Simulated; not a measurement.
Here is the system:

GdAl₂:
```
CELL_PARAMETERS angstrom
      0.00000     3.94354     3.94354
      3.94354     0.00000     3.94354
      3.94354     3.94354     0.00000
ATOMIC_POSITIONS crystal
  Gd 0.00000 0.00000 0.00000
  Gd 0.25000 0.25000 0.25000
  Al 0.62500 0.62500 0.62500
  Al 0.12500 0.62500 0.62500
  Al 0.62500 0.62500 0.12500
  Al 0.62500 0.12500 0.62500
```
The run is spin-polarised.

This is the r²SCAN-relaxed structure.

### Question
All from DFT-r²SCAN with PAW potentials, unless another level is named. Estimate the magnetic order.

### Answer
ferromagnetic.

Space group Fd-3m (cubic Laves (MgCu2 type)). The first step of the workflow began from a Materials Project structure, measured or hypothetical; the Crystallography Open Database copy checked does not list it. Its standing as an ambient phase is unchecked. The r²SCAN relaxation kept the symmetry of its start; whether a distortion lowers the energy is not shown. Magnetic state: ferromagnetic, chosen from 4 collinear starts compared on coarse meshes (ties went to the first, and starts can fall back to one state), not a proven ground state. Caveat: open 4f shells can settle in a state that is not the lowest. Other orbital occupations within this spin state were not tried. No Hubbard U is applied. Scalar-relativistic: spin–orbit coupling is off unless named, which matters more the heavier the elements.

Potentials: the later of the program's two PAW sets.
